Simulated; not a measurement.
## Is this YAl2N3 stable against decomposition?

All numbers below come from DFT PBE, scalar-relativistic, plane waves, PAW. All cells share a 420 eV cutoff and Γ-centred k meshes spaced at most about 0.3 Å⁻¹ (2π included). No spin polarisation.

The zero of energy is the elements' standard structures at the same level (N₂ as a molecule); no fitted shifts are applied.

Temperature and zero-point effects are left out.

The competitors are the elements and 11 reference phases of this chemical system (from databases or known types, among them AlN, Y2Al, Y2AlN3, Y3Al, Y3Al2, Y5Al3, YAl, YAl2), relaxed at the same level; other known phases may be missing.

The candidate was reached from: a cell proposed by chemical analogy.

```
Y Al N
1.0
     5.09117   -2.89000    0.00000
     5.09117    2.89000    0.00000
     0.00000    0.00000    5.15408
Y Al N
2 4 6
Direct
  0.30774 0.69226 0.96486
  0.69226 0.30774 0.46486
  0.00999 0.34056 0.98966
  0.65944 0.99001 0.98966
  0.99001 0.65944 0.48966
  0.34056 0.00999 0.48966
  0.05462 0.33166 0.35540
  0.66834 0.94538 0.35540
  0.94538 0.66834 0.85540
  0.33166 0.05462 0.85540
  0.29100 0.70900 0.43303
  0.70900 0.29100 0.93303
```

Q: Where does it stand against these competitors?

A: Not stable. Its formation energy is -1.386 eV/atom. The lowest competing mixture at this composition is this:

```tsv
phase	space group	source	share of atoms	ΔE_f (eV/atom)
AlN	P6_3mc (No. 186)	COD	0.6667	-1.368
YN	Fm-3m (No. 225)	textbook type	0.3333	-1.699
```

The mixture lies at -1.478 eV/atom, and the candidate lies 92 meV/atom above it. The same end was reached from a Materials Project cell. It is metastable at best. Whether it is a true minimum wasn't tested by phonons.
